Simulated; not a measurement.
FeNi:
```
CELL_PARAMETERS angstrom
      2.46817     0.00000     0.00000
      0.00000     2.46817     0.00000
      0.00000     0.00000     3.53288
ATOMIC_POSITIONS crystal
  Fe 0.00000 0.00000 0.00000
  Ni 0.50000 0.50000 0.50000
```
The run started spin-polarised and ended ferromagnetic.

Relaxed with PBEsol. Special points in fractions of this cell's reciprocal vectors: Γ (0.000, 0.000, 0.000); X (0.000, 0.500, 0.000); M (0.500, 0.500, 0.000); Z (0.000, 0.000, 0.500); R (0.000, 0.500, 0.500); A (0.500, 0.500, 0.500).

List the band energies nearest the Fermi level at these points for PBEsol in a plane-wave PAW code.

In eV from the Fermi level; about four levels below and three above (degenerate sets whole), none deeper than 8.9 eV; … stands for higher levels left out; points with the same levels are listed once.

| k | below | above |
|---|---|---|
| Γ ↑ | -1.35 -0.56 -0.32 -0.32 | 2.17 … |
| X ↑ | -1.97 -1.82 -1.47 -1.30 | 0.86 1.58 … |
| M ↑ | -0.62 -0.57 -0.35 -0.35 | 0.15 2.49 2.49 |
| Z ↑ | -1.57 -1.57 -1.00 -0.92 | … |
| R ↑ | -0.51 -0.48 -0.39 -0.38 | … |
| A ↑ | -3.19 -3.19 -1.65 -1.54 -0.62 | 0.16 7.95 7.95 |
| Γ ↓ | -1.41 -1.41 -1.07 -0.42 | 0.30 1.78 1.78 |
| X ↓ | -1.65 -1.24 -1.12 -0.76 | 0.77 1.29 1.65 |
| M ↓ | -4.35 -4.16 -3.54 -3.54 | 0.40 0.69 1.49 1.49 |
| Z ↓ | -1.49 -0.98 -0.98 -0.36 | 0.14 0.92 0.92 |
| R ↓ | -1.32 -0.71 -0.46 -0.21 | 0.60 1.46 1.73 |
| A ↓ | -2.63 -2.63 -1.68 -1.68 -0.83 | 0.40 1.20 2.59 |

Space group P4/mmm (L1₀ or tetragonal B2). The first step of the workflow began from a Materials Project structure, measured or hypothetical; the Crystallography Open Database files this formula in space group No. 123, but the cells were not matched. Its standing as an ambient phase is unchecked. The cell was relaxed with PBEsol under the symmetry of its start; its stability against distortions is not shown here. Magnetic state: ferromagnetic, chosen from 5 collinear starts compared on coarse meshes (ties went to the first, and starts can fall back to one state), not a proven ground state.

Potentials: the later of the program's two PAW sets.
